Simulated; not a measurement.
**Which structure for PaBr₂?**

All numbers are results of PBEsol, scalar-relativistic (spin polarisation where moments were expected) in a plane-wave PAW code at 420 eV, Gaussian smearing of 0.05 eV, not measurements.

3 relaxed cells of PaBr2 are compared, each from another structure type and at zero pressure. Energies are at 0 K and, with meshes that differ between cells, good to about 5 meV/atom.

```tsv
start	final group	ΔE (meV/atom)	V (Å³/atom)	gap (eV)	largest moment (μB)	moments	B0 (GPa)	unlike neighbours of Pa	their mean distance (Å)
CdI2-type¶	P-3m1	0	41.06	metal	0.22	weak	–	6	2.91
CdCl2-type¶	R-3m	0	41.97	metal	0.22	weak	–	6	2.91
MoSi2-type¶	I4/mmm	248	26.64	metal	1.28	parallel	–	8	3.02
```

Unlike neighbours are counted within 20 % of the shortest unlike distance from the first Pa site.

The lowest two (CdI2-type, CdCl2-type) lie within 5 meV/atom, so their order is open.

Most of these cells are trial structures from prototypes, so the list needn't hold the true ground state. ¶ A cell of separate layers, chains or molecules: without a dispersion correction their spacing is ill-determined, and with it the volume and the energy against dense forms. The magnetic order is the one that the runs kept or chose among a few; it needn't be the lowest. Spin–orbit coupling is left out, which matters for the heaviest elements here. The moments of Pa are spin moments without spin–orbit coupling; the orbital moment opposes the spin and is often the larger, so measured totals differ in size and sign. The PAW datasets were made for PBE.

All runs used the PAW datasets of the set soft_2.

Timing: 3 timed runs behind this (inputs of 3 atoms) took 27 to 44 s of wall time each, on 4 threads of Arm Neoverse N1 or Arm Neoverse V2 (where recorded). Launch command of the longest: `dft run input.yaml --threads 4 --pin off --max-ram 4096MiB --backend cpu --events-out ev --progress --plain --runs-dir out`. Some hosts were shared, so the times are rough. The program was a development build.
